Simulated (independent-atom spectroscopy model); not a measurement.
**Ion backscattering of Li₄V₃Fe₂Sb₃O₁₆**

Material: Li₄V₃Fe₂Sb₃O₁₆, density 4.646 g/cm³ (from a DFT-relaxed cell). Calculated for a thin film: kinematic factor at the mean atomic weight, Rutherford cross section in the laboratory frame with L'Ecuyer screening, area = atoms × cross section. Energy loss, isotope splitting and nuclear resonances are left out, resolution is ideal, and atoms about as light as the ion give no peak.

Conditions: 2.3 MeV ⁴He ions, scattering angle 160°.

```tsv
energy (keV)	assignment	relative intensity	kinematic factor	cross section (b/sr)
178	Li	0.22	0.0773	0.00435
853	O	11.7	0.3708	0.0590
1695	V	20.3	0.7368	0.543
1741	Fe	17.3	0.7569	0.695
2025	Sb	100.0	0.8802	2.68
```

Question: How do the shares of the listed intensity compare with the atomic fractions?

Answer: Sb: 66.9 % of the intensity, 10.7 % of the atoms; V: 13.5 % of the intensity, 10.7 % of the atoms; Fe: 11.6 % of the intensity, 7.1 % of the atoms; O: 7.8 % of the intensity, 57.1 % of the atoms; Li: 0.1 % of the intensity, 14.3 % of the atoms. The Rutherford cross section grows roughly as Z².
